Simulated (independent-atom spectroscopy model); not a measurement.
## X-ray reflectivity of BN / SiO₂ / Pt / Co / SrTiO₃

Calculated: specular X-ray reflectivity by Parratt recursion with Névot-Croce roughness and Henke factors; no beam divergence or background; θ is the grazing angle of incidence, not 2θ. Photon energy 6930.3 eV; layers from the top.

```
 layer  density (g/cm³)  thickness (nm)  roughness of its top (nm)
    BN             1.91            7.36                       0.92
  SiO₂             2.19            2.66                       0.89
    Pt            20.81            36.8                       0.39
    Co             7.89            2.19                       0.73
SrTiO₃             5.12       substrate                       0.31
```

(θ (°), log₁₀ R): (0.070, 0.00), (0.090, 0.00), (0.110, 0.00), (0.130, 0.00), (0.150, -0.01), (0.170, -0.01), (0.190, -0.01), (0.210, -0.01), (0.230, -0.01), (0.250, -0.02), (0.270, -0.02), (0.290, -0.03), (0.310, -0.03), (0.330, -0.04), (0.350, -0.05), (0.370, -0.06), (0.390, -0.07), (0.410, -0.09), (0.430, -0.10), (0.450, -0.11), (0.470, -0.12), (0.490, -0.13), (0.510, -0.14), (0.530, -0.15), (0.550, -0.16), (0.570, -0.17), (0.590, -0.19), (0.610, -0.22), (0.630, -0.27), (0.650, -0.33), (0.670, -0.43), (0.690, -0.56), (0.710, -0.71), (0.730, -0.84), (0.750, -0.94), (0.770, -1.08), (0.790, -1.20), (0.810, -1.25), (0.830, -1.31), (0.850, -1.43), (0.870, -1.54), (0.890, -1.55), (0.910, -1.54), (0.930, -1.60), (0.950, -1.72), (0.970, -1.81), (0.990, -1.78), (1.010, -1.75), (1.030, -1.81), (1.050, -1.93)

The reflectivity stays below one half from 0.65° on. Away from its ends the grid shows 1 minimum deeper than 0.02 in log₁₀ R, and log₁₀ R is -1.9 at 1.05°.
